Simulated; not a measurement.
V2N3:
```xyz
5
Lattice="2.7997 0.0000 0.0000 -1.3999 2.4246 0.0000 0.0000 0.0000 36.0000" Properties=species:S:1:pos:R:3 pbc="T T F"
N      0.0000     1.6164    15.6575
V      0.0000     0.0000    16.5970
N      0.0000     1.6164    18.0000
V      0.0000     0.0000    19.4030
N      0.0000     1.6164    20.3425
```
Free-standing layer in the xy plane with vacuum along z and no interaction between images.

Relaxed with r²SCAN+D4. Special points in fractions of this cell's reciprocal vectors: Γ (0.000, 0.000, 0.000); M (0.500, 0.000, 0.000); K (0.333, 0.333, 0.000).

Question: List the band energies nearest the Fermi level at these points for plane-wave PAW r²SCAN+D4.

Answer: In eV from the Fermi level; about four levels below and three above (degenerate sets whole), none deeper than 8.9 eV; points with the same levels are listed once.

| k | below | above |
|---|---|---|
| Γ | -4.08 -4.08 -2.45 -2.45 -1.37 | 0.56 0.56 1.96 |
| M | -3.52 -3.23 -2.31 -1.92 | 0.47 1.10 1.66 |
| K | -2.39 -1.18 -0.89 -0.08 | 1.00 1.30 2.19 |

Space group P-6m2 (prismatic M2X3-type). The layer was typed in or built on a layer type; whether it exists free-standing was not checked. Symmetry was held in the r²SCAN+D4 relaxation; its stability against distortions is not shown here. The workflow began spin-polarised and lost its moments.

Potentials: the later of the program's two PAW sets.
